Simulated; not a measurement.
Formation energies at 0 K from PBE in a plane-wave PAW code, against the elements in the same set-up, with no fitted corrections:

```tsv
phase	ΔH_f (eV/atom)
NbPd3, I4/mmm (Nb on 2a, Pd on 4d, Pd on 2b)	-0.435
NbPd2, Immm (Nb on 2a, Pd on 4i)	-0.433
Nb2Pd, Fmmm (Nb on 8i, Pd on 4a)	-0.237
```

Problem. Is NbPd, R-3m (Nb on 3a, Pd on 3b) stable against these phases and the elements? Estimate its formation energy too.

Solution. Its ΔH_f is -0.138 eV/atom. The lowest competing mixture is 0.50 Nb2Pd + 0.50 NbPd2 (fractions of atoms) at -0.335 eV/atom, so it lies 197 meV/atom above it and would decompose. The full set behind this holds at least three quarters of the ordered compounds of these elements in the selection from the Crystallography Open Database that was checked; others could change the result.

Standing as an ambient phase not checked: NbPd, R-3m (Nb on 3a, Pd on 3b); NbPd3, I4/mmm (Nb on 2a, Pd on 4d, Pd on 2b); NbPd2, Immm (Nb on 2a, Pd on 4i); Nb2Pd, Fmmm (Nb on 8i, Pd on 4a). Perhaps ordered models of mixed-site phases: NbPd, R-3m (Nb on 3a, Pd on 3b); NbPd2, Immm (Nb on 2a, Pd on 4i); Nb2Pd, Fmmm (Nb on 8i, Pd on 4a). All cells were relaxed under the symmetry of their starts (and spin orders); stability against distortions was not tested throughout. Rows with no word on spin ran without spin polarisation. Scalar-relativistic: spin–orbit coupling is off unless named, which matters more the heavier the elements.

Potentials: the later of the program's two PAW sets.

Formation energies count from the lowest solids of the elements computed at the same level, not from gases.
